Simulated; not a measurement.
# ThFeSi in the BaPtSb-type structure

Method: PBEsol, scalar-relativistic; collinear spin; PAW, 420 eV, 10×10×8 k-mesh, Gaussian smearing of 0.05 eV; PAW files: the program's generated set soft_2.

Space group P-6m2 (No. 187). a = 4.057 Å, b = 4.057 Å, c = 4.000 Å, α = 90.00°, β = 90.00°, γ = 120.00°
```json
{"atom": "Th", "site": "1a", "symmetry": "-6m2", "x": "0.0000", "y": "0.0000", "z": "0.0000"}
{"atom": "Fe", "site": "1f", "symmetry": "-6m2", "x": "0.6667", "y": "0.3333", "z": "0.5000"}
{"atom": "Si", "site": "1d", "symmetry": "-6m2", "x": "0.3333", "y": "0.6667", "z": "0.5000"}
```

This is a trial structure made by placing the elements on a prototype's sites, so it needn't be the stable form.

Magnetic state: ferromagnetic, site spin moments Fe 1.42 μB.

**Question.** Which orbitals carry the states at the Fermi level, and how many states are there?

**Answer.** Within 0.1 eV of it: Fe 3d 47 %, Th 6d 26 %, Si 3p 15 % (shares among the projected shells). The density of states at the Fermi level is about 3 states/eV per cell, averaged over 0.3 eV.

Density of states (tetrahedra, averaged over 0.3 eV; states/eV per cell of 3 atoms; energy in eV from the Fermi level; projections on Löwdin-orthogonalised atomic orbitals, summed over sites):

```
    E  total  Th 5f down  Th 5f up  Fe 3d up  Fe 3d down  Si 3p  Th 6d up  Th 6d down
-4.90    0.1         0.0       0.0       0.0         0.0    0.0       0.0         0.0
-4.60    0.7         0.0       0.0       0.1         0.0    0.3       0.1         0.0
-4.30    1.7         0.0       0.0       0.1         0.0    0.6       0.2         0.2
-4.00    2.0         0.0       0.0       0.2         0.1    0.8       0.2         0.3
-3.70    1.5         0.0       0.0       0.2         0.1    0.5       0.1         0.2
-3.40    1.3         0.0       0.0       0.4         0.1    0.4       0.1         0.1
-3.10    2.3         0.0       0.0       0.8         0.1    0.7       0.3         0.1
-2.80    3.6         0.0       0.0       1.0         0.4    1.0       0.4         0.3
-2.50    3.2         0.0       0.0       0.7         0.5    0.9       0.2         0.5
-2.20    3.6         0.1       0.0       1.1         0.5    0.8       0.3         0.5
-1.90    5.2         0.0       0.1       3.4         0.3    0.5       0.4         0.3
-1.60    3.9         0.1       0.1       2.1         0.5    0.4       0.2         0.3
-1.30    3.1         0.1       0.1       1.3         0.6    0.3       0.2         0.4
-1.00    2.6         0.1       0.1       0.7         0.8    0.3       0.2         0.3
-0.70    5.5         0.2       0.1       0.8         3.1    0.4       0.3         0.4
-0.40    4.0         0.2       0.2       0.7         1.4    0.5       0.4         0.3
-0.10    2.9         0.1       0.2       0.6         0.7    0.5       0.5         0.2
 0.20    3.7         0.3       0.1       0.2         1.6    0.4       0.5         0.4
 0.50    5.1         0.4       0.2       0.3         1.4    0.6       0.9         0.8
 0.80    2.5         0.3       0.2       0.1         0.6    0.2       0.3         0.6
 1.10    1.5         0.4       0.1       0.0         0.4    0.1       0.0         0.5
 1.40    0.2         0.0       0.1       0.0         0.0    0.0       0.0         0.0
 1.70    1.4         0.1       0.6       0.2         0.0    0.1       0.3         0.0
 2.00    2.5         0.6       0.9       0.2         0.2    0.1       0.3         0.2
 2.30    8.2         2.2       3.7       0.3         0.5    0.2       0.6         0.3
 2.60    8.2         3.8       2.5       0.2         0.6    0.1       0.3         0.5
 2.90   11.1         4.9       4.9       0.1         0.3    0.1       0.2         0.4
 3.20    9.2         4.2       4.1       0.1         0.2    0.1       0.2         0.2
 3.50    4.6         2.0       1.7       0.1         0.1    0.1       0.3         0.3
 3.80    2.1         0.7       0.6       0.1         0.1    0.1       0.3         0.2
 4.10    2.0         0.4       0.4       0.1         0.1    0.1       0.5         0.4
 4.40    1.9         0.3       0.2       0.0         0.1    0.2       0.4         0.6
 4.70    1.9         0.2       0.2       0.0         0.0    0.2       0.5         0.5
 5.00    3.0         0.3       0.4       0.0         0.1    0.3       0.8         0.7
```

For elements this heavy, spin–orbit coupling would shift levels and gaps; it isn't included here. The run wasn't fully tested for a lower electronic state. Site moments are of spin, integrated over atomic spheres. Only parallel moments were tried, so the real magnetic order may be another.

The run behind this (3 atoms in its input, 2 SCF iterations) took 22 s of wall time on 4 threads (processor not recorded). The program was a development build.
